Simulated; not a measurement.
Ag₂F (anti-CdI2 type, P-3m1) is relaxed with PBE (plane waves, PAW). What lattice parameters of the conventional cell result?

a = 3.046 Å, c = 5.790 Å.

Give the free coordinates with the occupied sites.

In one choice of origin and axes:

```tsv
atom	site	symmetry	x	y	z
Ag	2d	3m.	0.6667	0.3333	0.3081
F	1a	-3m.	0.0000	0.0000	0.0000
```

Is it a metal or does it have a gap at this level?

No gap at this level.

The first step of the workflow began from a Materials Project structure, measured or hypothetical; the Crystallography Open Database files this formula in space group No. 164, but the cells were not matched. Its standing as an ambient phase is unchecked. The cell was relaxed with PBE under the symmetry of its start; whether a distortion lowers the energy is not shown. The run is not spin-polarised. With an odd number of electrons in the cell and no spin polarisation, the count alone makes it a metal. Scalar-relativistic: spin–orbit coupling is off unless named, which matters more the heavier the elements.

Potentials: the later of the program's two PAW sets.
